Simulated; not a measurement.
Polymorphs of MgF2, each relaxed with r²SCAN in a plane-wave PAW code:

A: Pa-3
a = 4.9354 Å, b = 4.9354 Å, c = 4.9354 Å, α = 90.00°, β = 90.00°, γ = 90.00°

```csv
atom,site,symmetry,x,y,z
Mg,4a,.-3.,0.0000,0.0000,0.0000
F,8c,.3.,0.3410,0.3410,0.3410
```

B: rutile (P4_2/mnm)
a = b = 4.6219 Å, c = 3.0464 Å, α = β = γ = 90.00°

```csv
atom,site,symmetry,x,y,z
Mg,2a,m.mm,0.0000,0.0000,0.0000
F,4f,m.2m,0.3029,0.3029,0.0000
```

**Question.** Rank these by energy per atom at 0 K (lowest first), as r²SCAN gives it.

**Answer.** B (+0 meV/atom), A (+57 meV/atom)

**Question.** Give each one's gap.

**Answer.** A 8.03 eV; B 8.07 eV.

Not the usual ambient phase: A. All cells were relaxed under the symmetry of their starts (and spin orders); stability against distortions was not tested throughout.

Energies hold the estimated change up to a 700 eV cutoff; steps of a few meV lie near the error of the meshes.

Potentials: the later of the program's two PAW sets.
